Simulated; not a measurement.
Here is the system:

VPbO₃:
```yaml
crystal:
  lattice:
    - [-2.69055, 2.69055, 5.00551]
    - [2.69055, -2.69055, 5.00551]
    - [2.69055, 2.69055, -5.00551]
  atoms:
    - { symbol: Pb, position: [0.99115, 0.49115, 0.50000] }
    - { symbol: V, position: [0.28166, 0.28166, 0.00000], spin: 1.0 }
    - { symbol: O, position: [0.11703, 0.11703, 0.00000], spin: -0.1 }
    - { symbol: O, position: [0.09378, 0.59378, 0.00000] }
    - { symbol: O, position: [0.09378, 0.09378, 0.50000] }
    - { symbol: Pb, position: [0.49115, 0.99115, 0.50000] }
    - { symbol: V, position: [0.78166, 0.78166, 0.00000], spin: -1.0 }
    - { symbol: O, position: [0.61703, 0.61703, 0.00000], spin: 0.1 }
    - { symbol: O, position: [0.59378, 0.09378, 0.00000] }
    - { symbol: O, position: [0.59378, 0.59378, 0.50000] }
```

This is the PBE-relaxed structure.

Question: All from the unnamed program at the PBE level (PAW), unless another level is named. Predict the formation energy from the elements (no fitted shifts).

Answer: -1.86 eV/atom.

Question: Next, the smallest direct gap on the standard path?

Answer: 0.71 eV.

Question: And the weight of the valence-edge state by species (Voronoi cells)?

Answer: V 75 %, O 22 %, Pb 3 %.

Question: Next, the conduction-band minimum?

Answer: at Γ.

Question: Give the weight of the conduction-edge state by species (Voronoi cells).

Answer: V 72 %, O 21 %, Pb 7 %.

Question: What about the valence-band maximum?

Answer: at P.

Space group P4mm. The workflow started from an entry of the Crystallography Open Database (COD, 300 K). Whether it is the stable phase at ambient conditions was not checked. Symmetry was held in the PBE relaxation, as lowered by the spin order; whether a distortion lowers the energy is not shown. The final state is antiferromagnetic, chosen from 4 collinear starts compared on coarse meshes (ties went to the first, and starts can fall back to one state), not a proven ground state. No Hubbard U is applied. A crystal of weakly bound layers computed without a dispersion correction: the cell and the soft elastic constants depend strongly on that. Point labels and valley counts follow the cell and symmetry of the run, lower than the named group. The references are the lowest solids computed at this level, not always the standard phases (solids in place of the gases). Scalar-relativistic: spin–orbit coupling is off unless named, which matters more the heavier the elements.

Potentials: the later of the program's two PAW sets.
